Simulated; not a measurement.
**What a change of settings does to a run on Li3Au**

Structure from Materials Project entry mp-11247 (possibly hypothetical), not relaxed further.

First run: DFT, LDA, all-electron LAPW, scalar-relativistic.

Command: `dft run input.yaml --threads 1 --pin off --max-ram 4096MiB --backend cpu --events-out ev --progress --plain --runs-dir out` The run took 21 s on 1 thread of Intel(R) Xeon(R) 6975P-C (Granite Rapids), with other jobs on the host.

```yaml
crystal:
  lattice:
    - [0.0, 3.1067225856, 3.1067225856]
    - [3.1067225856, 0.0, 3.1067225856]
    - [3.1067225856, 3.1067225856, 0.0]
  atoms:
    - { symbol: Li, position: [0.25, 0.25, 0.25] }
    - { symbol: Li, position: [0.5, 0.5, 0.5] }
    - { symbol: Li, position: [0.75, 0.75, 0.75] }
    - { symbol: Au, position: [0.0, 0.0, 0.0] }
kpoints:
  mp_grid: { grid: [11, 11, 11] }
  band_path:
    path:
      - [0.0, 0.0, 0.0]
      - [0.5, 0.0, 0.5]
      - [0.625, 0.25, 0.625]
      - [0.375, 0.375, 0.75]
      - [0.0, 0.0, 0.0]
      - [0.5, 0.5, 0.5]
      - [0.5, 0.25, 0.75]
      - [0.5, 0.0, 0.5]
    npoints: 14
scf:
  occupations: { method: fermi_dirac, width: 0.03 }
hamiltonian:
  xc: lda
  pseudopotentials: { kind: all_electron, lapw: { basis_error: 0.0005 } }
output:
  forces: true
  stress: true
  eigenvalues: true
  populations: true
  dos: { projected: true, de: 0.2, e_range: [-14, 8] }
```

Result: converged; pressure -2.07 GPa; no gap on the k mesh; 8 SCF iterations.

No spin–orbit coupling, which matters for the heavy atoms here.

The input is then changed:

```diff
@@ -10,5 +10,5 @@
     - { symbol: Au, position: [0.0, 0.0, 0.0] }
 kpoints:
-  mp_grid: { grid: [11, 11, 11] }
+  mp_grid: { grid: [7, 7, 7] }
   band_path:
     path:
@@ -24,4 +24,5 @@
 scf:
   occupations: { method: fermi_dirac, width: 0.03 }
+  lower_state_search: light
 hamiltonian:
   xc: lda
@@ -32,4 +33,3 @@
   eigenvalues: true
   populations: true
-  dos: { projected: true, de: 0.2, e_range: [-14, 8] }
```

Problem. Predict the outcome of the changed run.

Solution. It converged; energy at zero smearing +0.6 meV/atom from the first run; pressure -2.16 GPa; no gap on the k mesh; 8 SCF iterations.
